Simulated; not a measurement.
**ScCo₂ and its competing phases**

These are results of DFT PBE, scalar-relativistic, plane waves, PAW, not measurements. Settings: cutoff 420 eV, Γ-centred meshes spaced at most about 0.3 Å⁻¹, and about 0.25 Å⁻¹ or finer for metals (2π included), Gaussian smearing. Spin is collinear.

Formation energies are uncorrected and refer to the elements' standard structures at the same level.

All energies are static (0 K, no zero-point motion). The magnetic state reached may not be the lowest.

The competitors are the elements and 3 reference phases of this chemical system (from databases or known types: Sc2Co, ScCo, ScCo2), relaxed at the same level; other known phases may be missing.

The candidate was reached from: random cell.

```yaml
crystal:
  lattice:
    - [3.50405, 0.00000, 0.00000]
    - [0.00000, 3.50405, 0.00000]
    - [0.00000, 0.00000, 4.37847]
  atoms:
    - { symbol: Sc, position: [0.00000, 0.00000, 0.00000] }
    - { symbol: Co, position: [0.50000, 0.50000, 0.50000] }
    - { symbol: Co, position: [0.50000, 0.50000, 0.00000] }
```

Question: Is it stable, and against what?

Answer: Not the lowest form: another structure of the same formula lies lower. Its formation energy is 0.541 eV/atom. The lowest competing phase at this composition is this:

| phase | space group | source | share of atoms | ΔE_f (eV/atom) |
| --- | --- | --- | --- | --- |
| ScCo2 | Fd-3m (No. 227) | Materials Project | 1.0000 | -0.355 |

The candidate lies 0.90 eV/atom above this phase. The candidate matches no cell in the subsets of the Crystallography Open Database and the Materials Project at hand. A phase this far over the hull is unlikely to be made. It carries parallel moments up to 1.3 μB, with smaller opposite ones on Sc.
